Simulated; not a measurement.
An input:

Input:
```yaml
crystal:
  lattice:
    - [0.0, 2.0040700067, 2.0040700067]
    - [2.0040700067, 0.0, 2.0040700067]
    - [2.0040700067, 2.0040700067, 0.0]
  atoms:
    - { symbol: Li, position: [0.0, 0.0, 0.0] }
    - { symbol: F, position: [0.5, 0.5, 0.5] }
kpoints:
  mp_grid: { grid: [12, 12, 12] }
basis: { xc_grid: 2 }
hamiltonian:
  xc: pbesol
  pseudopotentials: { kind: paw }
scf:
  occupations: { method: gaussian, width: 0.01 }
relax:
  f_tol: 0.002
  max_steps: 60
  cell: { stress_tol: 0.03 }
output: { eigenvalues: true }
```

Q: How many symmetry operations and irreducible k-points will the run report?

A: 48 operations, 72 of 1728 k-points.

Q: With a cutoff of 420 eV, how many plane waves at Γ?

A: 331.

It took roughly 2.2 core-seconds on shared server cores.

Space group Fm-3m (rock salt). The cell was relaxed with PBEsol under the symmetry of its start.

Potentials: the later of the program's two PAW sets.

The program is a plane-wave DFT code.
